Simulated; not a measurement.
One stationary structure of TiO$_{2}$. Method: r2SCAN (plane waves to 500 eV, PAW, scalar-relativistic).

```xyz
6
Lattice="0.0000 3.0775 3.0775 3.0775 0.0000 3.0775 3.0775 3.0775 0.0000" Properties=species:S:1:pos:R:3 pbc="T T T"
O      0.7694     0.7694     0.7694
O      0.7694     2.3081     2.3081
O      2.3081     0.7694     2.3081
O      2.3081     2.3081     0.7694
Ti     4.6162     4.6162     4.6162
Ti     3.0775     3.0775     3.0775
```

Find the space group and the Wyckoff positions (tolerance 0.01 Å).

Space group Fd-3m, origin choice 1 (No. 227); a = 6.155 Å, b = 6.155 Å, c = 6.155 Å, α = 90.00°, β = 90.00°, γ = 90.00°

```json
[
 {"atom": "O", "site": "16d", "symmetry": ".-3m", "x": "0.6250", "y": "0.6250", "z": "0.6250"},
 {"atom": "Ti", "site": "8a", "symmetry": "-43m", "x": "0.0000", "y": "0.0000", "z": "0.0000"}
]
```

This is the cubic Laves (MgCu2 type).

Give the shortest distances between elements (the closest pairs, up to four, under 3.6 Å).

O–O 2.18 Å; O–Ti 2.55 Å; Ti–Ti 2.67 Å.

```json
{
 "volume_per_atom": "9.72 Å³",
 "band_gap": "no gap (metallic)",
 "Density of states at the Fermi level": "about 0.29 states/eV/atom (0.05 eV Fermi–Dirac broadening, 13×13×13 k-mesh)",
 "magnetic_moment": "net 1.00 μB/atom, ferromagnetic"
}
```

Spin state reached: ferromagnetic (net 1.00 μB/atom); other spin orders were not run from this start. No Hubbard U is applied.

The run could not lose the symmetry of its start.

All atoms sit on sites fixed by symmetry, so only the cell could relax.

The first start was generated by placing the elements on the sites of a structure type. Materials Project lists a structure of TiO2 in the same space group, Fd-3m (No. 227); the sites were not compared with it, nor with measured phases. Known forms of TiO2 include space group No. 61, 136, 141.
